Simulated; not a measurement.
Input:

Input:
```yaml
crystal:
  lattice:
    - [2.4631028868, -4.2629753207, 0.0]
    - [2.4631028868, 4.2629753207, 0.0]
    - [0.0, 0.0, 3.0806875802]
  atoms:
    - { symbol: Zr, position: [0.0, 0.0, 0.5] }
    - { symbol: Zr, position: [0.666452734, 0.333547266, 0.0] }
    - { symbol: Zr, position: [0.333547266, 0.666452734, 0.0] }
kpoints:
  mp_grid: { grid: [10, 10, 13] }
basis: { xc_grid: 2 }
hamiltonian:
  xc: lda
  pseudopotentials: { paw: { folder: ./paw }, kind: paw }
scf:
  occupations: { method: gaussian, width: 0.1 }
relax:
  f_tol: 0.01
  max_steps: 60
  cell: { stress_tol: 0.008 }
output: { eigenvalues: true }
```

Output (shortened):

```
Pseudopotential: Zr, paw, valence charge 12
Functional definition: SPW92
Crystal: 3 atoms, lattice volume = 64.695 Å³
Basis set: ecut = 420 eV, 1253 PW (Γ), exchange–correlation on 72×72×48 points (8 copies of the dense FFT grid, shifted against one another)
Bands: 22, of which v1, the nominal top of the filled ones, is band 18 counted from 1 (17 counted from 0)
Symmetry: 8 space group operations
Space group: Cmmm (ITA 65), of the structure as read, at distance tolerance 4.0e-5 Å
k-points: 217 of 1300
SCF 1 converged in 7 iterations: F = -12232.506741 eV  dr2 = 4.87e-8
relax step   1: F+E_penalty+E_count = -12232.50674090 eV  Δ(F+E_penalty+E_count) = +0.000e0 eV  max|allowed force component| = 1.342e-2 eV/Å  Δτ_max = 0.0000 Å  P = +0.018 GPa  Ω = 64.695 Å³  (7 SCF iters, dr2 threshold 1.00e-7 eV, accepted)
Crystal: 3 atoms, lattice volume = 64.742 Å³
Basis set: ecut = 420 eV, 1265 PW (Γ), exchange–correlation on 72×72×48 points (8 copies of the dense FFT grid, shifted against one another)
SCF 2 converged in 6 iterations: F = -12232.506776 eV  dr2 = 7.14e-11
relax step   2: F+E_penalty+E_count = -12232.50677618 eV  Δ(F+E_penalty+E_count) = -3.528e-5 eV  max|allowed force component| = 2.302e-3 eV/Å  Δτ_max = 0.0021 Å  P = -0.059 GPa  Ω = 64.742 Å³  energy of the carried Pulay correction = -2.003e-6 eV  (6 SCF …
Crystal: 3 atoms, lattice volume = 64.704 Å³
SCF 3 converged in 6 iterations: F = -12232.506815 eV  dr2 = 1.48e-11
relax step   3: F+E_penalty+E_count = -12232.50681547 eV  Δ(F+E_penalty+E_count) = -3.929e-5 eV  max|allowed force component| = 1.643e-3 eV/Å  Δτ_max = 0.0005 Å  P = +0.004 GPa  Ω = 64.704 Å³  energy of the carried Pulay correction = -3.684e-7 eV  (6 SCF …
Crystal: 3 atoms, lattice volume = 64.706 Å³
SCF 4 converged in 6 iterations: F = -12232.506817 eV  dr2 = 5.21e-13
relax step   4: F+E_penalty+E_count = -12232.50681666 eV  Δ(F+E_penalty+E_count) = -1.187e-6 eV  max|allowed force component| = 3.196e-5 eV/Å  Δτ_max = 0.0002 Å  P =  0.000 GPa  Ω = 64.706 Å³  energy of the carried Pulay correction = -4.745e-7 eV  (6 SCF …
Crystal: 3 atoms, lattice volume = 64.706 Å³
SCF 5 converged in 9 iterations: F = -12232.506818 eV  dr2 = 2.43e-18
relax step   5: F+E_penalty+E_count = -12232.50681762 eV  Δ(F+E_penalty+E_count) = -9.558e-7 eV  max|allowed force component| = 3.223e-5 eV/Å  Δτ_max = 0.0000 Å  P =  0.000 GPa  Ω = 64.706 Å³  stress off target by 5.98e-4 GPa  SCF on the basis re-selected at …
SCF converged after 9 iterations
Stability not checked: this state was not tested for a lower state beside it, because too few of the mixer's solves of this state at the end of the SCF gave a …
Free energy (F): -12232.506818 eV
Harris-Foulkes:  -12232.506818 eV  (|F-HF|=1.82e-12)
Internal energy: -12232.494197 eV  (E = F + TS)
E sigma→0 (E₀):  -12232.500507 eV
Entropy (-TS):   -0.012621 eV (-4.207 meV/atom)
Fermi energy:    14.827711 eV
--- Per-component energies (eV) ---
  E_band       = -252.510743
  E_kinetic    = 953.628882
  E_local      = -1728.942498  (includes V_loc(G=0)·N_el)
  E_nonlocal   = 239.074400
  E_hartree    = 562.700672
  E_xc         = -462.091895
  E_vxc        = -549.299246  (∫ρ·V_xc dr)
  E_paw        = -8577.155208  (= ΣΔE_a)
  E_vpaw       = -292.373553  (= ΣTr[D̂ρ^β])
  E_aug_tail   = -0.000073  (compensation charges beyond the density's cutoff)
  E_ewald      = -3220.819678
  E_core_change = 1.111201  (= ΣΔE_core)
  E_smearing   = -0.012621  (= −TS)
  E_closure    = 0.000000  (closes the sum)
  Σ components = -12232.506818   (vs F -12232.506818, Δ=0.00e0)
--- Forces (eV/Å), atoms counted from 1 ---
  atom   1  Zr     0.00000000     0.00000000     0.00000000
  atom   2  Zr     0.00000000    -0.00003223     0.00000000
  atom   3  Zr     0.00000000     0.00003223     0.00000000
  max |Σ_I F_I| component: 0.00e0 eV/Å
--- Stress (GPa, compression-positive) ---
       -0.000598       0.000000       0.000000
        0.000000       0.000381       0.000000
        0.000000       0.000000       0.000016
  P = ⅓ Tr σ = -0.0001 GPa (-0.001 kbar)
--- Band table (eV; the first three rows and the last of 217) ---
  k-point 0: bands = ["-33.7266", "-33.4660", "-33.2255", "-12.0429", "-12.0429", "-11.9738", "-11.9738", "-11.4463", "-11.1255", "-10.9995", "-10.9607", "-10.9606", "9.2316", "12.2445", "14.3805", "14.3806", "14.4466", "14.4467", "14.6494", "15.6927", "16.5187", "16.5189"]
  k-point 1: bands = ["-33.7207", "-33.4634", "-33.2214", "-12.0370", "-12.0370", "-11.9631", "-11.9631", "-11.4865", "-11.1760", "-11.0404", "-10.9632", "-10.9632", "9.3741", "12.4044", "14.1954", "14.1955", "14.3329", "14.3330", "14.8805", "15.8496", "16.4439", "16.4440"]
  k-point 2: bands = ["-33.7038", "-33.4565", "-33.2101", "-12.0205", "-12.0205", "-11.9326", "-11.9326", "-11.5957", "-11.3145", "-11.1525", "-10.9709", "-10.9709", "9.7801", "12.8383", "13.7365", "13.7366", "14.0343", "14.0344", "15.5579", "16.3218", "16.3930", "16.3931"]
  k-point 216: bands = ["-33.6164", "-33.3380", "-33.2470", "-12.2395", "-12.1384", "-12.0344", "-11.7806", "-11.7599", "-11.5348", "-11.5062", "-11.2417", "-10.9260", "11.9990", "12.4158", "12.7605", "13.2154", "13.9163", "14.4167", "15.0742", "15.7781", "16.3157", "16.3773"]
--- Relaxed structure (4 steps of the walk, 4 accepted, 1 SCFs on fresh bases) ---
  F+E_penalty+E_count = -12232.50681762 eV   max|allowed force component| = 3.223e-5 eV/Å   (the final SCF, on the basis selected at the relaxed cell)
  cell:  # Å, volume = 64.7064 Å³
    - [2.4611005430399135, -4.262707171887964, 0.0]
    - [2.4611005430399135, 4.262707171887964, 0.0]
    - [0.0, 0.0, 3.0839142880795145]
  atoms:
    - { symbol: Zr, position: [0.0, 0.0, 0.5] }
    - { symbol: Zr, position: [0.6666660308179803, 0.33333396918201974, 0.0] }
    - { symbol: Zr, position: [0.33333396918201974, 0.6666660308179803, 0.0] }
```

Cost: roughly 80 core-seconds on shared cores.

Space group after relaxation: P6/mmm. This is a known high-pressure phase of the composition, computed here at zero pressure and temperature. The LDA relaxation began from a slightly distorted cell (Cmmm) and went to the hexagonal structure; whether a distortion that breaks the Cmmm symmetry lowers the energy is not shown. The run is not spin-polarised. Spin–orbit coupling is left out wherever it is not named.

Potentials: the earlier of the program's two PAW sets. The files were generated under PBE; for other functionals the program regenerates the frozen cores, and for LDA and PBEsol the local potential too.

The program is a plane-wave DFT code.
